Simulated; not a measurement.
A run. Input:

Input:
```yaml
crystal:
  lattice:
    - [2.88634, 0.0, 0.0]
    - [0.0, 2.88634, 0.0]
    - [0.0, 0.0, 4.00026]
  atoms:
    - { symbol: Ag, position: [0.0, 0.0, 0.0] }
    - { symbol: Ta, position: [0.5, 0.5, 0.5] }
kpoints:
  mp_grid: { grid: [11, 11, 8] }
hamiltonian:
  xc: r2scan
  pseudopotentials: { kind: paw }
scf:
  occupations: { method: gaussian, width: 0.1 }
relax:
  f_tol: 0.02
  max_steps: 150
  cell: {}
output: { eigenvalues: true }
```

Output (shortened):

```
Pseudopotential: Ag, paw, valence charge 19
Pseudopotential: Ta, paw, valence charge 13
Functional definition: r2SCAN
Crystal: 2 atoms, lattice volume = 33.326 Å³
Basis set: ecut = 500 eV, 847 PW (Γ), exchange–correlation on 96×96×120 points (64 copies of the dense FFT grid, shifted against one another)
Bands: 20, of which v1, the nominal top of the filled ones, is band 16 counted from 1 (15 counted from 0)
Symmetry: 16 space group operations
Space group: P4/mmm (ITA 123), of the structure as read, at distance tolerance 3.2e-5 Å
k-points: 105 of 968
SCF 1 converged in 7 iterations: F = -17547.338842 eV  dr2 = 2.71e-8
relax step   1: F+E_penalty+E_count = -17547.33884229 eV  Δ(F+E_penalty+E_count) = +0.000e0 eV  max|allowed force component| = 0.0 eV/Å  Δτ_max = 0.0000 Å  P = +7.093 GPa  Ω = 33.326 Å³  (7 SCF iters, dr2 threshold 1.00e-7 eV, accepted)
Crystal: 2 atoms, lattice volume = 35.491 Å³
Basis set: ecut = 500 eV, 919 PW (Γ), exchange–correlation on 96×96×120 points (64 copies of the dense FFT grid, shifted against one another)
SCF 2 converged in 7 iterations: F = -17547.400627 eV  dr2 = 4.20e-8
relax step   2: F+E_penalty+E_count = -17547.40062741 eV  Δ(F+E_penalty+E_count) = -6.179e-2 eV  max|allowed force component| = 0.0 eV/Å  Δτ_max = 0.0000 Å  P = -4.338 GPa  Ω = 35.491 Å³  energy of the carried Pulay correction = -1.145e-3 eV  (7 SCF iters, …
Crystal: 2 atoms, lattice volume = 34.735 Å³
Basis set: ecut = 500 eV, 871 PW (Γ), exchange–correlation on 96×96×120 points (64 copies of the dense FFT grid, shifted against one another)
SCF 3 converged in 6 iterations: F = -17547.443423 eV  dr2 = 1.80e-7
relax step   3: F+E_penalty+E_count = -17547.44342294 eV  Δ(F+E_penalty+E_count) = -4.280e-2 eV  max|allowed force component| = 0.0 eV/Å  Δτ_max = 0.0000 Å  P = -0.664 GPa  Ω = 34.735 Å³  energy of the carried Pulay correction = -7.649e-4 eV  (6 SCF iters, …
Crystal: 2 atoms, lattice volume = 34.603 Å³
SCF 4 converged in 5 iterations: F = -17547.443781 eV  dr2 = 7.67e-8
relax step   4: F+E_penalty+E_count = -17547.44378057 eV  Δ(F+E_penalty+E_count) = -3.576e-4 eV  max|allowed force component| = 0.0 eV/Å  Δτ_max = 0.0000 Å  P = -0.019 GPa  Ω = 34.603 Å³  energy of the carried Pulay correction = -6.964e-4 eV  (5 SCF iters, …
Crystal: 2 atoms, lattice volume = 34.599 Å³
SCF 5 converged in 4 iterations: F = -17547.443785 eV  dr2 = 5.46e-9
relax step   5: F+E_penalty+E_count = -17547.44378463 eV  Δ(F+E_penalty+E_count) = -4.057e-6 eV  max|allowed force component| = 0.0 eV/Å  Δτ_max = 0.0000 Å  P = -0.001 GPa  Ω = 34.599 Å³  energy of the carried Pulay correction = -6.942e-4 eV  (4 SCF iters, …
Crystal: 2 atoms, lattice volume = 34.599 Å³
Basis set: ecut = 500 eV, 871 PW (Γ), exchange–correlation on 96×96×128 points (64 copies of the dense FFT grid, shifted against one another)
SCF 6 converged in 7 iterations: F = -17547.444953 eV  dr2 = 3.17e-12
relax step   6: F+E_penalty+E_count = -17547.44495296 eV  Δ(F+E_penalty+E_count) = -1.168e-3 eV  max|allowed force component| = 0.0 eV/Å  Δτ_max = 0.0000 Å  P = +0.020 GPa  Ω = 34.599 Å³  stress off target by 5.54e-2 GPa  SCF on the basis re-selected at this …
Crystal: 2 atoms, lattice volume = 34.603 Å³
SCF 7 converged in 5 iterations: F = -17547.444953 eV  dr2 = 1.46e-9
relax step   7: F+E_penalty+E_count = -17547.44495262 eV  Δ(F+E_penalty+E_count) = +3.346e-7 eV  max|allowed force component| = 0.0 eV/Å  Δτ_max = 0.0000 Å  P = +0.001 GPa  Ω = 34.603 Å³  energy of the carried Pulay correction = -2.563e-6 eV  (5 SCF iters, …
Crystal: 2 atoms, lattice volume = 34.603 Å³
SCF 8 converged in 5 iterations: F = -17547.444953 eV  dr2 = 1.05e-11
relax step   8: F+E_penalty+E_count = -17547.44495279 eV  Δ(F+E_penalty+E_count) = -1.667e-7 eV  max|allowed force component| = 0.0 eV/Å  Δτ_max = 0.0000 Å  P = +0.001 GPa  Ω = 34.603 Å³  stress off target by 1.92e-3 GPa  SCF on the basis re-selected at this …
SCF converged after 5 iterations
Stability not checked: this state was not tested for a lower state beside it, because too few of the mixer's solves of this state at the end of the SCF gave a …
Free energy (F): -17547.444953 eV
Harris-Foulkes:  -17547.444953 eV  (|F-HF|=7.28e-12)
Internal energy: -17547.435643 eV  (E = F + TS)
E sigma→0 (E₀):  -17547.440298 eV
Entropy (-TS):   -0.009309 eV (-4.655 meV/atom)
Fermi energy:    18.730985 eV
--- Per-component energies (eV) ---
  E_band       = -363.209989
  E_kinetic    = 893.291967
  E_local      = -2899.534494  (includes V_loc(G=0)·N_el)
  E_nonlocal   = 92.750443
  E_hartree    = 1274.268770
  E_xc         = -383.584529
  E_vxc        = -486.747806  (∫ρ·V_xc dr)
  E_paw        = -12341.857458  (= ΣΔE_a)
  E_vpaw       = -542.129450  (= ΣTr[D̂ρ^β])
  E_aug_tail   = 0.000144  (compensation charges beyond the density's cutoff)
  E_vtau       = 30.621579  (kinetic-family band-sum trace: ∫τ·v_τ [+ j·A + Jᵃ·Aᵃ] dr)
  E_ewald      = -4181.504895
  E_core_change = -1.265591  (= ΣΔE_core)
  E_smearing   = -0.009309  (= −TS)
  E_closure    = 0.000000  (closes the sum)
  Σ components = -17547.444953   (vs F -17547.444953, Δ=0.00e0)
--- Forces (eV/Å), atoms counted from 1 ---
  atom   1  Ag     0.00000000     0.00000000     0.00000000
  atom   2  Ta     0.00000000     0.00000000     0.00000000
  max |Σ_I F_I| component: 0.0 eV/Å
--- Stress (GPa, compression-positive) ---
       -0.000018       0.000000       0.000000
        0.000000      -0.000018       0.000000
        0.000000       0.000000       0.001919
  P = ⅓ Tr σ = 0.0006 GPa (0.006 kbar)
--- Band table (eV; the first three rows and the last of 105) ---
  k-point 0: bands = ["-76.6531", "-51.0771", "-39.2474", "-39.1538", "-39.1538", "-17.1646", "-16.3654", "-16.3654", "9.8867", "11.8209", "11.9104", "13.7956", "13.7956", "14.5455", "16.5339", "17.2473", "19.6157", "22.5954", "22.5954", "24.4481"]
  k-point 1: bands = ["-76.6531", "-51.0771", "-39.2472", "-39.1538", "-39.1538", "-17.1673", "-16.3656", "-16.3656", "10.0647", "11.8691", "11.9320", "13.8191", "13.8191", "14.5474", "16.4829", "16.8477", "19.4138", "22.4247", "22.4247", "24.4391"]
  k-point 2: bands = ["-76.6531", "-51.0772", "-39.2469", "-39.1538", "-39.1538", "-17.1739", "-16.3659", "-16.3659", "10.5772", "11.9860", "11.9903", "13.8774", "13.8774", "14.5519", "15.8168", "16.3593", "19.0294", "22.0470", "22.0470", "24.4176"]
  k-point 104: bands = ["-76.6368", "-50.9522", "-39.2570", "-39.2569", "-39.2257", "-17.1733", "-17.1716", "-16.9718", "12.0400", "12.7467", "12.7824", "13.9294", "15.0608", "15.1288", "16.6457", "16.9332", "20.9903", "25.1100", "25.1869", "26.0083"]
--- Relaxed structure (6 steps of the walk, 6 accepted, 2 SCFs on fresh bases) ---
  F+E_penalty+E_count = -17547.44495279 eV   max|allowed force component| = 0.0 eV/Å   (the final SCF, on the basis selected at the relaxed cell)
  cell:  # Å, volume = 34.6032 Å³
    - [2.824564038112361, 0.0, 0.0]
    - [0.0, 2.824564038112361, 0.0]
    - [0.0, 0.0, 4.337242527425219]
  atoms:
    - { symbol: Ag, position: [0.0, 0.0, 0.0] }
    - { symbol: Ta, position: [0.5, 0.5, 0.49999999999999994] }
```

Cost: about 50 core-seconds (a rough figure) on shared cores.

The start of the workflow was typed in or built on a structure type; neither database checked (COD, Materials Project) lists it. Whether it is the stable phase at ambient conditions was not checked. Symmetry was held in the r²SCAN relaxation; its stability against distortions is not shown here. The run is not spin-polarised. Its formation energy is positive at this level, so the cell may be metastable or incomplete. Spin–orbit coupling is left out wherever it is not named.

Potentials: the later of the program's two PAW sets.

The program is a plane-wave DFT code.
